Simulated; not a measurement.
Given:

VO$_{2}$:
```cif
data_O16V8
_chemical_formula_sum 'V8 O16'
_space_group_name_H-M_alt 'P 1'
_space_group_IT_number 1
_cell_length_a 5.04575
_cell_length_b 8.91434
_cell_length_c 5.30845
_cell_angle_alpha 90.000
_cell_angle_beta 90.000
_cell_angle_gamma 90.000
loop_
_space_group_symop_operation_xyz
  'x, y, z'
loop_
_atom_site_label
_atom_site_type_symbol
_atom_site_fract_x
_atom_site_fract_y
_atom_site_fract_z
_atom_site_occupancy
V1 V 0.14403 0.37207 0.39553 1
V2 V 0.85597 0.62793 0.60447 1
V3 V 0.35597 0.62793 0.89553 1
V4 V 0.64403 0.37207 0.10447 1
V5 V 0.64403 0.12793 0.60447 1
V6 V 0.35597 0.87207 0.39553 1
V7 V 0.85597 0.87207 0.10447 1
V8 V 0.14403 0.12793 0.89553 1
O1 O 0.46092 0.27011 0.39466 1
O2 O 0.53908 0.72989 0.60534 1
O3 O 0.03908 0.72989 0.89466 1
O4 O 0.96092 0.27011 0.10534 1
O5 O 0.96092 0.22989 0.60534 1
O6 O 0.03908 0.77011 0.39466 1
O7 O 0.53908 0.77011 0.10534 1
O8 O 0.46092 0.22989 0.89466 1
O9 O 0.81324 0.00705 0.85115 1
O10 O 0.18676 0.99295 0.14885 1
O11 O 0.68676 0.99295 0.35115 1
O12 O 0.31324 0.00705 0.64885 1
O13 O 0.31324 0.49295 0.14885 1
O14 O 0.68676 0.50705 0.85115 1
O15 O 0.18676 0.50705 0.64885 1
O16 O 0.81324 0.49295 0.35115 1
```
The run is spin-polarised.

This is the PBEsol-relaxed structure.

Problem. All from PBEsol in a plane-wave PAW code, unless another level is named. Predict the magnetic order.

Solution. ferromagnetic.

Space group Pbca. The start of the workflow was typed in or built on a structure type; the Crystallography Open Database copy checked does not list it. COD files the formula under space group No. 10, 12, 14, 136, so this cell is another polymorph or a model. Its standing as an ambient phase is unchecked. The PBEsol relaxation kept the symmetry of its start; whether a distortion lowers the energy is not shown. Magnetic state: ferromagnetic, chosen from 2 collinear starts compared on coarse meshes (ties went to the first, and starts can fall back to one state), not a proven ground state. No Hubbard U is applied.

Potentials: the later of the program's two PAW sets.
